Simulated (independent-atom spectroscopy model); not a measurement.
**Electron backscattering and penetration of DyNi₂Ge₂**

Material: DyNi₂Ge₂, density 8.947 g/cm³ (from a DFT-relaxed cell). Simulated by single-scattering Monte Carlo in a thick homogeneous target (6000 tracks per energy, so values carry statistical noise): Dirac partial-wave elastic cross sections of free atoms and continuous slowing down by the Joy-Luo formula, without straggling or secondary electrons. Tracks are followed down to 3 % of the beam energy or 100 eV, whichever is larger.

Beam tilt 70° from the normal.

| beam (keV) | backscatter coefficient | mean exit energy / beam energy | depth holding 99 % of tracks (nm) | median deposition depth (nm) | radius holding 90 % of exits (nm) |
| --- | --- | --- | --- | --- | --- |
| 10 | 0.62 | 0.82 | 300 | 73 | 170 |
| 15 | 0.63 | 0.83 | 570 | 150 | 330 |
| 50 | 0.63 | 0.84 | 4300 | 1100 | 2400 |

Run: 1.2 s of CPU time on 1 thread of Intel(R) Xeon(R) Processor @ 2.60GHz (shared host), peak memory 0.87 GiB.
